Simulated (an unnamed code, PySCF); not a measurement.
Question: Find candidates with highest occupied level -6.5 to -4.2 eV (PBE/def2-TZVPD, PySCF); atomisation energy 690 to 990 kcal/mol (CCSD(T)/CBS(cc-pVTZ,cc-pVQZ) + [CCSDT(Q) - CCSD(T)]/cc-pVDZ + core + X2C, the unnamed code); orbital gap 4.4 to 6.2 eV (PBE/def2-TZVPD, PySCF).

Answer: One answer among several that fit: 

| substance | highest occupied level | atomisation energy | orbital gap | conditions |
|---|---|---|---|---|
| C2H7N (SMILES CCN) | -5.38 eV | 879.5 kcal/mol | 5.12 eV | gas phase, geometry B3LYP-D3(BJ)/def2-TZVP; electronic, to ground-state atoms. No spin-orbit coupling |
| C2H6O (SMILES COC) | -5.87 eV | 799.5 kcal/mol | 5.67 eV | gas phase, geometry B3LYP-D3(BJ)/def2-TZVP; electronic, to ground-state atoms. No spin-orbit coupling |
| C3H6 (SMILES C=CC) | -6.25 eV | 862.1 kcal/mol | 5.58 eV | gas phase, geometry r2SCAN-D4/def2-TZVP; electronic, to ground-state atoms. No spin-orbit coupling |
| C2H7N (SMILES CNC) | -4.99 eV | 871.2 kcal/mol | 4.77 eV | gas phase, geometry B3LYP-D3(BJ)/def2-TZVP; electronic, to ground-state atoms. No spin-orbit coupling |
| C2H6O (SMILES CCO) | -6.25 eV | 812.0 kcal/mol | 5.84 eV | gas phase, geometry B3LYP-D3(BJ)/def2-TZVP; electronic, to ground-state atoms. No spin-orbit coupling |

Stability and synthesis are not judged here.
